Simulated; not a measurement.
## How far is this AlO2 from the hull?

These are results of DFT PBE, scalar-relativistic, plane waves, PAW, not measurements. Settings: cutoff 420 eV, Γ-centred meshes spaced at most about 0.3 Å⁻¹, and about 0.25 Å⁻¹ or finer for metals (2π included), Gaussian smearing. Spin is collinear in cells that carry moments; the others ran without spin or lost their moments.

The zero of energy is the elements' standard structures at the same level (O₂ as a molecule); no fitted shifts are applied.

Temperature and zero-point effects are left out. Another magnetic order may lie lower.

The competitors are the elements and 4 reference phases of this chemical system (from databases or known types: Al11O18, Al2O, Al2O3, AlO2), relaxed at the same level; some compounds that the Crystallography Open Database lists (AlO) aren't among them, so the margin is a lower bound.

The candidate was reached from: random cell.

```yaml
crystal:
  lattice:
    - [4.33746, 0.00000, 0.00000]
    - [0.00000, 4.33746, 0.00000]
    - [0.00000, 0.00000, 3.54461]
  atoms:
    - { symbol: Al, position: [0.00000, 0.00000, 0.50000] }
    - { symbol: Al, position: [0.50000, 0.50000, 0.00000] }
    - { symbol: O, position: [0.75000, 0.25000, 0.25000] }
    - { symbol: O, position: [0.25000, 0.75000, 0.25000] }
    - { symbol: O, position: [0.25000, 0.25000, 0.75000] }
    - { symbol: O, position: [0.75000, 0.75000, 0.75000] }
```

Question: Is it stable, and against what?

Answer: Not stable. Its formation energy is -1.901 eV/atom. The lowest competing mixture at this composition is this:

```json
{"phase": "O₂ gas", "space group": "-", "source": "element", "share of atoms": "0.1667", "ΔE_f (eV/atom)": "0.000"}
{"phase": "Al2O3", "space group": "R-3c (No. 167)", "source": "Materials Project", "share of atoms": "0.8333", "ΔE_f (eV/atom)": "-2.978"}
```

The mixture lies at -2.482 eV/atom, and the candidate lies at least 0.58 eV/atom above it. The guess has relaxed into a known cell: it matches a Materials Project cell. A listed cell this far over the hull points to a high-pressure or hypothetical entry, or to an error of the functional. The Crystallography Open Database lists this formula in another space group (No. 62). It carries parallel moments up to 0.4 μB.
